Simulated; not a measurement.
GaN:
```
GaN
1.0
    0.00000     2.24890     2.24890
    2.24890     0.00000     2.24890
    2.24890     2.24890     0.00000
N Ga
1 1
Direct
  0.75000   0.75000   0.75000
  0.00000   0.00000   0.00000
```

Relaxed with r²SCAN.

Problem. Give charges and volumes of the independent atoms from Bader basins, the unnamed program at the r²SCAN level (PAW).

Solution. 

```csv
atom,Bader charge (e),Bader volume (Å³)
N1,-1.64,13.5
Ga2,+1.64,9.3
```

Space group F-43m (zinc blende). The cell was relaxed with r²SCAN under the symmetry of its start; phonons on a q-mesh show no instability.

Potentials: the later of the program's two PAW sets.
